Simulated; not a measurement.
In DFT-PBE with PAW potentials, ZrO$_{2}$ in the orthorhombic phase (Pca2_1; Zr on 4a, O on 4a, O on 4a) relaxes to a = 5.324 Å, b = 5.098 Å, c = 5.128 Å. O on 4a has 3 nearest neighbours from 2.04 Å (trigonal planar). Against the elements it lies at -3.38 eV/atom, with no fitted shifts.

The Kohn–Sham gap is 3.86 eV (indirect). Gap from PBE with spin–orbit coupling: 3.84 eV. Electrons at the band edge weigh 1.3, 2.2, 3.4 mₑ (principal values).

An equation-of-state fit gives a bulk modulus of 177 GPa.

The cell was relaxed with PBE under the symmetry of its start. The run is not spin-polarised. The references are the lowest solids computed at this level, not always the standard phases (solids in place of the gases). Scalar-relativistic: spin–orbit coupling is off unless named, which matters more the heavier the elements.

Potentials: the earlier of the program's two PAW sets.
